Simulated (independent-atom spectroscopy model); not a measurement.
## X-ray reflectivity of LiNbO₃ / Si

Simulated: specular X-ray reflectivity by Parratt recursion with Névot-Croce roughness and Henke factors; no beam divergence or background; θ is the grazing angle of incidence, not 2θ. Photon energy 8047.8 eV; layers from the top.

| layer | density (g/cm³) | thickness (nm) | roughness of its top (nm) |
| --- | --- | --- | --- |
| LiNbO₃ | 4.56 | 2.86 | 0.54 |
| Si | 2.33 | substrate | 0.46 |

(θ (°), log₁₀ R): (0.100, -0.01), (0.150, -0.02), (0.200, -0.05), (0.250, -0.67), (0.300, -1.07), (0.350, -1.33), (0.400, -1.54), (0.450, -1.71), (0.500, -1.87), (0.550, -2.01), (0.600, -2.15), (0.650, -2.28), (0.700, -2.42), (0.750, -2.55), (0.800, -2.68), (0.850, -2.81), (0.900, -2.94), (0.950, -3.08), (1.000, -3.22), (1.050, -3.37), (1.100, -3.53), (1.150, -3.69), (1.200, -3.86), (1.250, -4.04), (1.300, -4.24), (1.350, -4.45), (1.400, -4.67), (1.450, -4.90), (1.500, -5.12), (1.550, -5.31), (1.600, -5.43), (1.650, -5.45), (1.700, -5.42), (1.750, -5.37), (1.800, -5.33), (1.850, -5.31), (1.900, -5.30), (1.950, -5.30), (2.000, -5.32), (2.050, -5.35), (2.100, -5.39), (2.150, -5.44), (2.200, -5.50), (2.250, -5.57), (2.300, -5.65), (2.350, -5.74), (2.400, -5.84), (2.450, -5.94), (2.500, -6.06), (2.550, -6.19), (2.600, -6.32), (2.650, -6.48), (2.700, -6.64), (2.750, -6.82), (2.800, -7.03), (2.850, -7.25), (2.900, -7.52), (2.950, -7.84), (3.000, -8.26), (3.050, -8.88)

The reflectivity stays below one half from 0.25° on. Away from its ends the grid shows 1 minimum deeper than 0.02 in log₁₀ R, and log₁₀ R is -8.9 at 3.05°.
